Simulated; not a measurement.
A trial cell of Li was relaxed with r2SCAN (plane waves to 500 eV, PAW, scalar-relativistic).

Before: Immm (No. 71), oI2; a = 1.8949 Å, b = 3.8948 Å, c = 6.2547 Å, α = β = γ = 90.00°.

After relaxation:

Simulated powder pattern, Cu Kα, λ = 1.54184 Å (kinematic, ideal powder, no thermal factors, no anomalous dispersion; the 24 strongest lines at most, above 1 %, up to 2θ = 90°):

```json
[
 {"2θ (°)": "35.53", "I/Imax (%)": "100"},
 {"2θ (°)": "41.26", "I/Imax (%)": "49"},
 {"2θ (°)": "59.77", "I/Imax (%)": "32"},
 {"2θ (°)": "71.50", "I/Imax (%)": "36"},
 {"2θ (°)": "75.22", "I/Imax (%)": "10"},
 {"2θ (°)": "89.61", "I/Imax (%)": "4.8"}
]
```

Q: Identify the relaxed structure from its pattern: crystal system, space group and cell.

A: Cubic, Fm-3m (No. 225), cF4, fcc (Cu type); a = b = c = 4.3761 Å, α = β = γ = 90.00°. Sites: Li 4a (0.000, 0.000, 0.000).

Q: Index the strongest lines.

A: 35.53° (111), 41.26° (200), 59.77° (220), 71.50° (311), 75.22° (222).

No spin polarisation in the result.

The run could not lose the symmetry of its start.

The relaxed structure has the type that Li is known to take under pressure; here it was relaxed at zero pressure, from a generated start.
